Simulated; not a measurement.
A starting guess for HfRh$_{3}$:

```
CELL_PARAMETERS angstrom
     -1.95162     1.95162     4.34713
      1.95162    -1.95162     4.34713
      1.95162     1.95162    -4.34713
ATOMIC_POSITIONS crystal
  Rh 0.50000 0.50000 0.00000
  Rh 0.75000 0.25000 0.50000
  Rh 0.25000 0.75000 0.50000
  Hf 0.00000 0.00000 0.00000
```

Task: What pressure does PBEsol (plane waves, PAW) find here?

Result: -18.2 GPa.

Task: Cell and atoms are relaxed under the start's symmetry. What changes?

Result: The volume shrinks by 10.0 % and the energy changes by -180 meV/atom; space group I4/mmm. Structure at the end of this first relaxation, on a 12×12×12 k-mesh:
```
CELL_PARAMETERS angstrom
     -1.96491     1.96491     3.86008
      1.96491    -1.96491     3.86008
      1.96491     1.96491    -3.86008
ATOMIC_POSITIONS crystal
  Rh 0.50000 0.50000 0.00000
  Rh 0.75000 0.25000 0.50000
  Rh 0.25000 0.75000 0.50000
  Hf 0.00000 0.00000 0.00000
```

The cell is a constructed one: a structure type filled with these elements; neither database checked (COD, Materials Project) lists it. COD files the formula under space group No. 221. Its standing as an ambient phase is unchecked. Symmetry was held in the PBEsol relaxation; whether a distortion lowers the energy is not shown. No spin polarisation was allowed. Scalar-relativistic: spin–orbit coupling is off unless named, which matters more the heavier the elements.

Potentials: the earlier of the program's two PAW sets. The files were generated under PBE; for other functionals the program regenerates the frozen cores, and for LDA and PBEsol the local potential too.
